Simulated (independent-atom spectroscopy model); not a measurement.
X-ray reflectivity of NiO / SiO₂

Model calculation of the specular X-ray reflectivity by Parratt recursion with Névot-Croce roughness and Henke factors; no beam divergence or background; θ is the grazing angle of incidence, not 2θ. Photon energy 6930.3 eV; layers from the top.

```tsv
layer	density (g/cm³)	thickness (nm)	roughness of its top (nm)
NiO	6.15	35.4	0.93
SiO₂	2.2	substrate	0.6
```

(θ (°), log₁₀ R): (0.080, 0.00), (0.110, -0.01), (0.140, -0.01), (0.170, -0.01), (0.200, -0.01), (0.230, -0.01), (0.260, -0.02), (0.290, -0.02), (0.320, -0.03), (0.350, -0.03), (0.380, -0.06), (0.410, -0.25), (0.440, -0.70), (0.470, -0.83), (0.500, -1.88), (0.530, -1.11), (0.560, -1.37), (0.590, -2.61), (0.620, -1.72), (0.650, -1.60), (0.680, -2.10), (0.710, -3.08), (0.740, -2.12), (0.770, -2.03), (0.800, -2.49), (0.830, -3.79), (0.860, -2.59), (0.890, -2.40), (0.920, -2.70), (0.950, -3.95), (0.980, -3.21), (1.010, -2.78), (1.040, -2.88), (1.070, -3.57), (1.100, -4.24), (1.130, -3.24), (1.160, -3.13), (1.190, -3.47), (1.220, -5.00), (1.250, -3.91), (1.280, -3.47), (1.310, -3.55), (1.340, -4.14), (1.370, -5.22), (1.400, -3.98), (1.430, -3.78), (1.460, -4.02), (1.490, -4.93), (1.520, -4.77), (1.550, -4.17), (1.580, -4.14), (1.610, -4.52), (1.640, -5.52), (1.670, -4.77), (1.700, -4.44), (1.730, -4.53), (1.760, -5.03), (1.790, -5.52), (1.820, -4.91), (1.850, -4.74)

The reflectivity stays below one half from 0.44° on. Away from its ends the grid shows 11 minima deeper than 0.02 in log₁₀ R, and log₁₀ R is -4.7 at 1.85°.
